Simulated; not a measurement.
ZnS (wurtzite, space group No. 186) at seven volumes, DFT-PBE with PAW potentials, shape and atoms relaxed at each. One row is withheld.

```tsv
V (Å³/atom)	P (GPa)	gap on the k-mesh (eV)
18.369	8.03	2.49
18.974	4.90	2.35
19.580	?	?
20.186	0.00	2.07
20.791	-1.92	1.94
21.397	-3.54	1.82
22.002	-4.92	1.71
```

### Question
Fit the shown pressures and predict the withheld one.

### Answer
Third-order Birch–Murnaghan: P = (3/2)B₀(x^(7/2) − x^(5/2))[1 + (3/4)(B′ − 4)(x − 1)] with x = (V₀/V)^(2/3). Least squares on the six rows gives V₀ = 20.185 Å³/atom, B₀ = 69.07 GPa, B′ = 4.44. At V = 19.580, x = 1.0205 and P = 2.25 GPa. The run itself gave 2.25 GPa.

### Question
Do the same for the gap.

### Answer
A parabola in y = ln(V/V₀) gives E_g = 2.07 + (-4.3)y + (2)y² eV; at y = -0.0304 that is 2.20 eV. The run gave 2.21 eV.

Space group P6_3mc (wurtzite). The PBE relaxation kept the symmetry of its start.

Potentials: the earlier of the program's two PAW sets.
